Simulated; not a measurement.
Input:

LiIn:
```
CELL_PARAMETERS angstrom
      0.00000     3.45132     3.45132
      3.45132     0.00000     3.45132
      3.45132     3.45132     0.00000
ATOMIC_POSITIONS crystal
  Li 0.50000 0.50000 0.50000
  Li 0.75000 0.75000 0.75000
  In 0.00000 0.00000 0.00000
  In 0.25000 0.25000 0.25000
```

This is the PBE-relaxed structure.

Problem. All from PBE in a plane-wave PAW code, unless another level is named. Estimate the formation energy from the elements (no fitted shifts).

Solution. -0.27 eV/atom.

Problem. What about the density of states at the Fermi level?

Solution. 0.18 states/eV per atom (mean over ±0.08 eV).

Space group Fd-3m. The workflow started from a Materials Project entry (that database holds measured and hypothetical structures alike); the Crystallography Open Database files this formula in space group No. 227, but the cells were not matched. Whether it is the stable phase at ambient conditions was not checked. The cell was relaxed with PBE under the symmetry of its start; whether a distortion lowers the energy is not shown. The references are the lowest solids computed at this level, not always the standard phases. Scalar-relativistic: spin–orbit coupling is off unless named, which matters more the heavier the elements.

Potentials: the later of the program's two PAW sets.
